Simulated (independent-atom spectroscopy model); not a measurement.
**X-ray reflectivity of TiO₂ / Nb / MgF₂ / BN / SiC**

Calculated: specular X-ray reflectivity by Parratt recursion with Névot-Croce roughness and Henke factors; no beam divergence or background; θ is the grazing angle of incidence, not 2θ. Photon energy 17479.3 eV; layers from the top.

```
layer  density (g/cm³)  thickness (nm)  roughness of its top (nm)
 TiO₂             4.06            7.12                       0.16
   Nb             7.68            14.3                        0.6
 MgF₂             3.06            3.32                       0.48
   BN             2.04            2.34                       0.19
  SiC             3.21       substrate                       0.19
```

```
θ (°)  log₁₀ R
 0.07    -0.01
 0.09    -0.01
 0.11    -0.01
 0.13    -0.02
 0.15    -0.06
 0.17    -0.25
 0.19    -1.03
 0.21    -1.37
 0.23    -2.56
 0.25    -1.85
 0.27    -1.56
 0.29    -1.83
 0.31    -2.44
 0.33    -2.53
 0.35    -2.46
 0.37    -2.55
 0.39    -2.73
 0.41    -3.23
 0.43    -4.63
 0.45    -3.18
 0.47    -3.07
 0.49    -3.80
 0.51    -3.71
 0.53    -2.97
 0.55    -2.91
 0.57    -3.35
 0.59    -4.92
 0.61    -3.50
 0.63    -3.27
 0.65    -3.54
 0.67    -4.50
 0.69    -4.60
 0.71    -4.08
 0.73    -4.18
 0.75    -4.55
 0.77    -4.80
 0.79    -4.46
 0.81    -4.13
 0.83    -4.07
 0.85    -4.35
 0.87    -4.84
 0.89    -4.45
 0.91    -4.25
 0.93    -4.45
 0.95    -5.07
 0.97    -4.99
 0.99    -4.75
 1.01    -4.88
 1.03    -5.00
 1.05    -4.95
 1.07    -5.11
 1.09    -5.10
 1.11    -4.76
 1.13    -4.74
 1.15    -5.21
 1.17    -5.53
 1.19    -4.84
 1.21    -4.76
 1.23    -5.27
 1.25    -6.06
```

The reflectivity stays below one half from 0.19° on. Away from its ends the grid shows 12 minima deeper than 0.02 in log₁₀ R, and log₁₀ R is -6.1 at 1.25°. Above the critical angle this step would barely resolve the fastest fringes.
